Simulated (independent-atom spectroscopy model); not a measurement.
**X-ray reflectivity of Ti / Fe / Cr / Au / Al₂O₃**

Calculated: specular X-ray reflectivity by Parratt recursion with Névot-Croce roughness and Henke factors; no beam divergence or background; θ is the grazing angle of incidence, not 2θ. Photon energy 8047.8 eV; layers from the top.

```tsv
layer	density (g/cm³)	thickness (nm)	roughness of its top (nm)
Ti	4.28	2.77	0.92
Fe	7.63	3.91	0.29
Cr	6.62	9.23	0.33
Au	17.75	1.6	0.53
Al₂O₃	3.95	substrate	0.23
```

(θ (°), log₁₀ R): (0.100, -0.03), (0.150, -0.04), (0.200, -0.06), (0.250, -0.09), (0.300, -0.14), (0.350, -0.28), (0.400, -0.83), (0.450, -1.57), (0.500, -1.05), (0.550, -1.25), (0.600, -1.88), (0.650, -2.27), (0.700, -1.92), (0.750, -1.86), (0.800, -1.94), (0.850, -2.04), (0.900, -2.16), (0.950, -2.33), (1.000, -2.48), (1.050, -2.45), (1.100, -2.38), (1.150, -2.43), (1.200, -2.61), (1.250, -2.84), (1.300, -2.87), (1.350, -2.76), (1.400, -2.76), (1.450, -2.91), (1.500, -3.20), (1.550, -3.40), (1.600, -3.27), (1.650, -3.15), (1.700, -3.17), (1.750, -3.35), (1.800, -3.68), (1.850, -3.93), (1.900, -3.81), (1.950, -3.67), (2.000, -3.68), (2.050, -3.84)

The reflectivity stays below one half from 0.4° on. Away from its ends the grid shows 6 minima deeper than 0.02 in log₁₀ R, and log₁₀ R is -3.8 at 2.05°.
